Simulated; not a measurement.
Ta2NS2:
```
CELL_PARAMETERS angstrom
      3.31403     0.00000     0.00000
     -1.65701     2.87003     0.00000
      0.00000     0.00000    37.00000
ATOMIC_POSITIONS crystal
  S  0.33333 0.66667 0.42641
  Ta 0.66667 0.33333 0.46928
  N  0.00000 0.00000 0.50000
  Ta 0.33333 0.66667 0.53072
  S  0.66667 0.33333 0.57359
```
The layer is periodic in x and y and isolated along z.

Relaxed with PBE. Special points in fractions of this cell's reciprocal vectors: Γ (0.000, 0.000, 0.000); M (0.500, 0.000, 0.000); K (0.333, 0.333, 0.000).

Task: List the band energies nearest the Fermi level at these points for PBE with spin–orbit coupling (plane waves, PAW).

Result: In eV from the Fermi level; about four levels below and three above (degenerate sets whole), none deeper than 8.9 eV; points with the same levels are listed once.

```csv
k,below,above
Γ,-1.13 -1.13 -0.27 -0.27,0.62 0.62 1.40 1.40
M,-2.53 -2.53 -2.44 -2.44,0.96 0.96 1.44 1.44
K,-0.23 -0.23 -0.16 -0.16,0.50 0.50 2.33 2.33
```

Space group P-3m1 (M2XT2 MXene (fcc sites)-type). The layer was typed in or built on a layer type; whether it exists free-standing was not checked. The cell was relaxed with PBE under the symmetry of its start; whether a distortion lowers the energy is not shown. The workflow began spin-polarised and lost its moments.

Potentials: the later of the program's two PAW sets.
